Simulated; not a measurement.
Input:

HfRh:
```xyz
2
Lattice="3.2739 0.0000 0.0000 0.0000 3.2739 0.0000 0.0000 0.0000 3.2739" Properties=species:S:1:pos:R:3 pbc="T T T"
Hf     0.0000     0.0000     0.0000
Rh     1.6370     1.6370     1.6370
```

This is the PBE-relaxed structure.

Task: All from plane-wave PAW PBE, unless another level is named. Estimate the formation energy from the elements (no fitted shifts).

Result: -0.82 eV/atom.

Task: What about the density of states at the Fermi level?

Result: 0.98 states/eV per atom (mean over ±0.08 eV).

Space group Pm-3m (CsCl type). The first step of the workflow began from a Materials Project structure, measured or hypothetical; the Crystallography Open Database files this formula in space group No. 221, but the cells were not matched. Its standing as an ambient phase is unchecked. The cell was relaxed with PBE under the symmetry of its start; its stability against distortions is not shown here. No spin polarisation was allowed. The references are the lowest solids computed at this level, not always the standard phases. Scalar-relativistic: spin–orbit coupling is off unless named, which matters more the heavier the elements.

Potentials: the later of the program's two PAW sets.
